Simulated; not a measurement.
GaP (CsCl type, Pm-3m) at seven volumes, the unnamed program at the PBEsol level (PAW), scaled uniformly. One row is withheld.

```
V (Å³/atom)  P (GPa)
-----------  -------
14.388         10.08
14.862          6.20
15.337          2.80
15.811         -0.01
16.285         -2.29
16.760             ?
17.234         -5.94
```

Problem. Fit the shown pressures and predict the withheld one.

Solution. Third-order Birch–Murnaghan: P = (3/2)B₀(x^(7/2) − x^(5/2))[1 + (3/4)(B′ − 4)(x − 1)] with x = (V₀/V)^(2/3). Least squares on the six rows gives V₀ = 15.817 Å³/atom, B₀ = 85.00 GPa, B′ = 4.80. At V = 16.760, x = 0.9621 and P = -4.28 GPa. The run itself gave -4.27 GPa.

The cell is a constructed one: a structure type filled with these elements; neither database checked (COD, Materials Project) lists it. It is not the phase usual at ambient conditions (space group No. 216). The PBEsol relaxation kept the symmetry of its start. At this level the phase is mechanically unstable. Scalar-relativistic: spin–orbit coupling is off unless named, which matters more the heavier the elements.

Potentials: the earlier of the program's two PAW sets. The files were generated under PBE; for other functionals the program regenerates the frozen cores, and for LDA and PBEsol the local potential too.
